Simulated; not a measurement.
### Question
Monolayer CSi2 (buckled pentagonal (penta-graphene)-type, P-42_1m in the vacuum cell, 6 atoms) is relaxed with the unnamed program at the PBE level (PAW). What in-plane lattice and thickness result?

### Answer
a = 4.213 Å; 2.25 Å between the outermost nuclei.

Electronic character: metallic. Work function: 5.22 eV. Highest zone-centre frequency: 92.5 meV. Dynamical stability at Γ: no clearly imaginary mode.

The layer was typed in or built on a layer type; whether it exists free-standing was not checked. The PBE relaxation kept the symmetry of its start.

Potentials: the later of the program's two PAW sets.
